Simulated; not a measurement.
CmNF (PbFCl-type structure)

Level of theory: DFT, PBE, scalar-relativistic, collinear spin; plane waves to 420 eV with PAW datasets, Γ-centred 8×8×6 mesh, 0.05 eV Gaussian smearing. The datasets are the program's generated set soft_2.

```
CELL_PARAMETERS angstrom
3.93769 0.00000 0.00000
0.00000 3.93769 0.00000
0.00000 0.00000 5.86982
ATOMIC_POSITIONS crystal
Cm 0.50000 0.00000 0.19596
Cm 0.00000 0.50000 0.80404
N 0.00000 0.00000 0.00000
N 0.50000 0.50000 0.00000
F 0.50000 0.00000 0.59247
F 0.00000 0.50000 0.40753
```

The cell came from substitution into a structure type; no database entry of this phase was matched, which doesn't show that none exists.

Magnetic state: ferromagnetic, site spin moments Cm 5.86; N -0.46 μB.

At this volume the pressure is -2.2 GPa, so the search was stopped short, and this level's equilibrium lies at a smaller volume.

Path: Γ–X–M–Γ–Z–R–A–Z | X–R | M–A, with Γ = (0.000, 0.000, 0.000), X = (0.000, 0.500, 0.000), M = (0.500, 0.500, 0.000), Z = (0.000, 0.000, 0.500), R = (0.000, 0.500, 0.500), A = (0.500, 0.500, 0.500) in reciprocal vectors of the calculation's cell.

Levels between -3 and 5 eV from the Fermi level at the path's named points:
```tsv
point	spin	below E_F (eV)	above E_F (eV)
Γ	up	-2.82 -2.82 -2.74 -2.64 -2.12 -2.12 -1.72 -1.54 -1.54 -1.43 -1.43 -1.42 -1.39 -1.30 -1.22 -1.22 -1.06 -1.06	0.93 0.93 3.95 4.67
Γ	down	-2.78 -2.63 -2.63 -2.63 -1.05 -1.05	1.88 2.00 2.07 2.07 2.11 2.12 2.33 2.33 2.38 2.40 2.46 2.46 2.95 2.95 4.74
X	up	-2.74 -2.74 -2.66 -2.66 -2.32 -2.32 -1.58 -1.58 -1.49 -1.49 -1.32 -1.32 -1.22 -1.22 -0.80 -0.80 -0.72 -0.72	0.39 0.39 4.62 4.62
X	down	-2.33 -2.33 -2.30 -2.30 -1.62 -1.62	2.01 2.01 2.07 2.07 2.32 2.32 2.41 2.41 2.42 2.42 2.52 2.52 2.93 2.93
M	up	-2.40 -2.40 -2.16 -2.16 -1.66 -1.66 -1.45 -1.45 -1.39 -1.39 -1.37 -1.37 -1.04 -1.04	0.79 0.79 0.90 0.90
M	down	-1.44 -1.44 -0.98 -0.98	1.90 1.90 2.17 2.17 2.32 2.32 2.34 2.34 2.38 2.38 3.01 3.01 3.02 3.02
Z	up	-2.77 -2.77 -2.76 -2.25 -2.25 -1.70 -1.50 -1.50 -1.44 -1.42 -1.40 -1.38 -1.38 -1.31 -1.10 -1.10 -1.01	1.04 1.04 4.82
Z	down	-2.81 -2.76 -2.62 -2.62 -0.96 -0.96	1.91 1.96 2.07 2.07 2.20 2.20 2.21 2.35 2.35 2.35 2.48 2.48 2.92 2.92
R	up	-2.60 -2.60 -2.55 -2.55 -2.33 -2.33 -1.57 -1.57 -1.55 -1.55 -1.44 -1.44 -1.34 -1.34 -0.63 -0.63 -0.45 -0.45	0.42 0.42
R	down	-2.08 -2.08 -1.97 -1.97 -1.71 -1.71	2.00 2.00 2.07 2.07 2.35 2.35 2.35 2.35 2.40 2.40 2.62 2.62 2.92 2.92
A	up	-2.51 -2.51 -2.40 -2.40 -2.32 -2.32 -1.65 -1.65 -1.54 -1.54 -1.41 -1.41 -1.33 -1.33 -0.94 -0.94	0.80 0.80 0.89 0.89
A	down	-2.94 -2.94 -2.17 -2.17 -1.44 -1.44 -1.12 -1.12	1.91 1.91 2.11 2.11 2.25 2.25 2.38 2.38 2.40 2.40 3.02 3.02 3.04 3.04
```

Task: By these bands, is it a metal or an insulator, and if it has a gap, where are the band edges on this path?

Result: A metal: bands cross the Fermi level.

Formal charges Cm⁴⁺, N³⁻, F⁻ leave Cm⁴⁺ with an open 5f⁶ shell. The run still finds no gap: within 0.1 eV of the Fermi level the projected states are 40 % N 2p, 39 % Cm 5f, 14 % Cm 6d.

Without a U the 5f levels of Cm lie too near the Fermi level, so their share of the states there, and what hangs on it, is overstated. These numbers lack spin–orbit coupling. The run wasn't fully tested for a lower electronic state. Site moments are of spin, integrated over atomic spheres. The moments were started parallel, and the real magnetic order may be another.

Timing: the run behind this (6 atoms in its input, 2 SCF iterations) took 52 s (wall time) on 4 threads (processor not recorded). The program was a development build.
